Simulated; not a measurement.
**Collinear states of MnBe$_{3}$**

The calculation used DFT r2SCAN, scalar-relativistic, plane waves, PAW.

```
Be Mn
1.0
     3.25174    0.00000    0.00000
     0.00000    3.25174    0.00000
     0.00000    0.00000    3.25174
Be Mn
3 1
Direct
  0.00000 0.50000 0.50000
  0.50000 0.00000 0.50000
  0.50000 0.50000 0.00000
  0.00000 0.00000 0.00000
```

- plane-wave cutoff: 500 eV
- Γ-centred k-mesh: 14×14×14
- occupation rule: Gaussian smearing, 0.1 eV
- list of starting moments (μB, in atom order): 0 0 0 4
- check for lower electronic states after the SCF: off

All runs keep this geometry, which isn't relaxed for the lowest state (largest force there 0.000 eV/Å, pressure 0.4 GPa) and needn't be a stable compound; relaxing each order can shift differences of a few meV. A propagation vector, in units of the reciprocal vectors, doubles the cell, which takes an equally dense mesh. r2SCAN tends to overstate moments in metals, so a weak moment here may be absent in the real material. Site moments are spin moments in atom-centred spheres that scale with the neighbour distance. The states are those that the runs reached from these starts; a lower one can exist.

Task: Starts tried: no spin; ferromagnetic; antiferromagnetic, doubled cell, propagation vector (0, 0, 1/2). Which state comes out lowest, and what are the moments?

Result: The lowest state is ferromagnetic, reached from the start “ferromagnetic”, with site moments (μB) Be -0.08 (×3), Mn +1.62.

| start | ends | energy above lowest (meV/atom) | site moments (μB) | gap on mesh (eV) | P (GPa) |
| --- | --- | --- | --- | --- | --- |
| no spin | non-magnetic | 66.1 | none over 0.05 | metal | -4.5 |
| ferromagnetic | ferromagnetic | 0.00 | Be -0.08 (×3), Mn +1.62 | metal | 0.4 |
| antiferromagnetic, doubled cell, propagation vector (0, 0, 1/2) | antiferromagnetic | 3.82 | Be -0.08, Mn +1.60, Be +0.08, Mn -1.60 | metal | 0.8 |

Cost: 3 runs of about 1.7 core-minutes in all, on Arm Neoverse V2 (shared hosts).